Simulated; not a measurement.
Task: ZrRh (CsCl type, Pm-3m) is relaxed with the unnamed program at the PBE level (PAW). What lattice parameters of the conventional cell result?

Result: a = 3.294 Å.

The workflow started from an entry of the Crystallography Open Database (COD), which files this formula under 2 space groups. Its standing as an ambient phase is unchecked. Symmetry was held in the PBE relaxation; whether a distortion lowers the energy is not shown. No spin polarisation was allowed.

Potentials: the later of the program's two PAW sets.
